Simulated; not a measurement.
MoSe₂:
```cif
data_Mo2Se4
_chemical_formula_sum 'Mo2 Se4'
_space_group_name_H-M_alt 'P 1'
_space_group_IT_number 1
_cell_length_a 3.32036
_cell_length_b 3.32036
_cell_length_c 13.64319
_cell_angle_alpha 90.000
_cell_angle_beta 90.000
_cell_angle_gamma 120.000
loop_
_space_group_symop_operation_xyz
  'x, y, z'
loop_
_atom_site_label
_atom_site_type_symbol
_atom_site_fract_x
_atom_site_fract_y
_atom_site_fract_z
_atom_site_occupancy
Mo1 Mo 0.66667 0.33333 0.75000 1
Mo2 Mo 0.33333 0.66667 0.25000 1
Se1 Se 0.33333 0.66667 0.87122 1
Se2 Se 0.66667 0.33333 0.12878 1
Se3 Se 0.66667 0.33333 0.37122 1
Se4 Se 0.33333 0.66667 0.62878 1
```

Relaxed with the unnamed program at the r²SCAN level (PAW). Indices refer to the conventional cell of P6_3/mmc, a = b = 3.320 Å, c = 13.643 Å, α = β = 90.00°, γ = 120.00°.

**Question.** Simulate the powder diffraction pattern (neutron, λ = 1.5401 Å; lines above 1 %) up to 2θ = 90°.

**Answer.** Simulated powder pattern, neutron, λ = 1.5401 Å (kinematic, ideal powder, no thermal factors, coherent scattering alone; the 30 strongest lines at most, above 1 %, up to 2θ = 90°):

```
2θ (°)  d (Å)  I/Imax (%)          hkl
------  -----  ----------  -----------
12.96   6.822          32       (0002)
26.10   3.411          12       (0004)
31.07   2.876          40   (1 0 -1 0)
31.77   2.814          10   (1 0 -1 1)
33.79   2.650         7.5   (1 0 -1 2)
36.94   2.430         100   (1 0 -1 3)
39.59   2.274         1.3       (0006)
41.01   2.198         7.9   (1 0 -1 4)
45.79   1.979          86   (1 0 -1 5)
51.16   1.784         1.3   (1 0 -1 6)
53.68   1.705          20       (0008)
55.27   1.660          58   (1 1 -2 0)
57.02   1.613         1.0   (1 0 -1 7)
57.03   1.613          12   (1 1 -2 2)
62.11   1.493          16   (1 1 -2 4)
63.33   1.467          23   (1 0 -1 8)
64.77   1.438          11   (2 0 -2 0)
65.17   1.430         3.1   (2 0 -2 1)
66.37   1.407         2.4   (2 0 -2 2)
68.35   1.371          36   (2 0 -2 3)
68.72   1.364         3.0   (0 0 0 10)
70.09   1.341         5.4   (1 0 -1 9)
70.10   1.341         3.2   (1 1 -2 6)
71.07   1.325         3.3   (2 0 -2 4)
74.51   1.272          41   (2 0 -2 5)
77.32   1.233         3.9  (1 0 -1 10)
80.68   1.190          68   (1 1 -2 8)
85.09   1.139          21  (1 0 -1 11)
85.27   1.137         1.6   (0 0 0 12)
88.94   1.099          15   (2 0 -2 8)
```

Symmetry was held in the r²SCAN relaxation. The run is not spin-polarised. A crystal of weakly bound layers computed without a dispersion correction: the cell and the soft elastic constants depend strongly on that.

Potentials: the later of the program's two PAW sets.
